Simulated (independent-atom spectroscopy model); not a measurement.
**Angle-resolved photoemission from 30 nm WSe₂ on MgO**

Model calculation of the angle-resolved photoelectron peak ratio of a uniform film on a substrate, with effective attenuation lengths from TPP-2M inelastic mean free paths (nominal band gaps) corrected for elastic scattering by the single-scattering albedo, Dirac-Hartree-Slater cross sections, magic-angle geometry in the dipole approximation. Angles are from the surface normal. Film WSe₂ (8.56 g/cm³) on MgO (3.58 g/cm³), photon energy 9251.7 eV, peaks W 3p3/2 (film) and Mg 1s (substrate).

Attenuation lengths: 8.01 nm for the film peak in the film, 9.01 nm for the substrate peak in the film and 12.8 nm in the substrate.

The ratio is R = R∞·[1 − exp(−d/(L_f cos θ))]/exp(−d/(L_s cos θ)), with L_f and L_s the first two lengths and R∞ = 1.588 the ratio of the bulk signals, which holds the third.

| emission angle (°) | film/substrate ratio |
| --- | --- |
| 0 | 43.3 |
| 10 | 45.7 |
| 20 | 53.9 |
| 30 | 73.3 |
| 40 | 122 |
| 45 | 175 |
| 50 | 281 |
